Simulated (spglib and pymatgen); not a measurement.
Space group Cmc2₁ (No. 36); a = 4.224 Å, b = 14.487 Å, c = 5.845 Å, α = β = γ = 90.00°

```json
[
 {"atom": "Ba", "site": "4a", "symmetry": "m..", "x": "0.0000", "y": "0.1455", "z": "0.9628"},
 {"atom": "Zn", "site": "4a", "symmetry": "m..", "x": "0.0000", "y": "0.4121", "z": "0.0000"},
 {"atom": "F", "site": "4a", "symmetry": "m..", "x": "0.0000", "y": "0.0763", "z": "0.5104"},
 {"atom": "F", "site": "4a", "symmetry": "m..", "x": "0.0000", "y": "0.4719", "z": "0.3226"},
 {"atom": "F", "site": "4a", "symmetry": "m..", "x": "0.0000", "y": "0.3013", "z": "0.2020"},
 {"atom": "F", "site": "4a", "symmetry": "m..", "x": "0.0000", "y": "0.6692", "z": "0.2306"}
]
```

Problem. Treat the ions as point charges Ba +2, Zn +2, F -1: what are the Madelung potentials and the lattice sum per formula unit?

Solution. Ewald energy -60.70 eV per BaZnF4 (-5857 kJ/mol). Potentials: Ba (4a) -17.24 V, Zn (4a) -22.03 V, F (4a at 0.000, 0.076, 0.510) 10.80 V, F (4a at 0.000, 0.472, 0.323) 11.87 V, F (4a at 0.000, 0.301, 0.202) 10.02 V, F (4a at 0.000, 0.669, 0.231) 10.16 V (zero of potential: the cell average). This is the point-charge term alone, without repulsion, polarisation or covalency.

Coordinates from mp-3881 of the Materials Project (computed, not measured). (spglib and pymatgen; tolerance 0.01 Å.)
